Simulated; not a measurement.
Here is the system:

CsI:
```yaml
crystal:
  lattice:
    - [4.61080, 0.00000, 0.00000]
    - [0.00000, 4.61080, 0.00000]
    - [0.00000, 0.00000, 4.61080]
  atoms:
    - { symbol: Cs, position: [0.00000, 0.00000, 0.00000] }
    - { symbol: I, position: [0.50000, 0.50000, 0.50000] }
```

This is the r²SCAN-relaxed structure.

All from the unnamed program at the r²SCAN level (PAW), unless another level is named.

Predict the Bader charges.

Cs +0.82, I -0.82 e.

Space group Pm-3m (CsCl type). The cell was relaxed with r²SCAN under the symmetry of its start. Spin–orbit coupling is left out wherever it is not named.

Potentials: the later of the program's two PAW sets.
